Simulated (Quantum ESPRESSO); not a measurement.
Field gradients of Si(CN$_{2}$)$_{2}$ from PBE PAW (JTH datasets; density from pw.x of a modified build of Quantum ESPRESSO, gradients reconstructed from it by a script). The input of pw.x:

```
&CONTROL
  calculation = 'scf'
  prefix = 'x'
  pseudo_dir = './pseudo'
  outdir = './out'
  tprnfor = .true.
/
&SYSTEM
  ibrav = 0
  nat = 14
  ntyp = 3
  ecutwfc = 50
  ecutrho = 200
  occupations = 'fixed'
  nbnd = 36
/
&ELECTRONS
  conv_thr = 1e-11
/
ATOMIC_SPECIES
Si 28.085 Si.GGA_PBE-JTH.UPF
C 12.011 C.GGA_PBE-JTH.UPF
N 14.007 N.GGA_PBE-JTH.UPF
CELL_PARAMETERS angstrom
    6.684380000000     0.000000000000     0.000000000000
    0.000000000000     6.684380000000     0.000000000000
    0.000000000000     0.000000000000     6.684380000000
ATOMIC_POSITIONS crystal
Si     0.500000000000     0.500000000000     0.500000000000
Si    -0.000000000000    -0.000000000000    -0.000000000000
C      0.750000000000     0.250000000000     0.250000000000
C      0.250000000000     0.250000000000     0.750000000000
C      0.250000000000     0.750000000000     0.250000000000
C      0.750000000000     0.750000000000     0.750000000000
N      0.148994921773     0.851005078227     0.148994921773
N      0.648994921773     0.648994921773     0.648994921773
N      0.851005078227     0.148994921773     0.148994921773
N      0.351005078227     0.351005078227     0.648994921773
N      0.148994921773     0.148994921773     0.851005078227
N      0.648994921773     0.351005078227     0.351005078227
N      0.851005078227     0.851005078227     0.851005078227
N      0.351005078227     0.648994921773     0.351005078227
K_POINTS automatic
4 4 4 0 0 0
```
The cell was made here from a computed Materials Project entry: N7 and its equivalents moved by 0.04 Å along (0.58, -0.58, 0.58), space group kept. The parent is Si(CN2)2 in Pn-3m; whether this form has been observed was not checked. Stability against distortions was not tested.

Vzz is the sum of three terms, each taken along its main axis: the smooth valence density, the ions (nucleus and frozen core) with the augmentation charges of all other spheres, and the all-electron minus smooth density in the atom's own sphere. The split hangs on the datasets.  Cores are frozen. Against all-electron runs on small test molecules, this scheme's |Vzz| missed by +9 % on C, under 1 % on N.

```tsv
site	smooth valence density	ions and other spheres	own sphere	Vzz (a.u.)
C (atoms 3, 4, 5, 6)	-2.089	1.920	[?]	[?]
N (atoms 7, 8, 9, 10, 11, 12, …)	-0.938	1.144	[?]	[?]
```

**Question.** Fill in the missing entries.

**Answer.** 
- C (atoms 3, 4, 5, 6), own sphere: -0.329
- C (atoms 3, 4, 5, 6), Vzz (a.u.): -0.498
- N (atoms 7, 8, 9, 10, 11, 12, …), own sphere: 0.115
- N (atoms 7, 8, 9, 10, 11, 12, …), Vzz (a.u.): 0.322
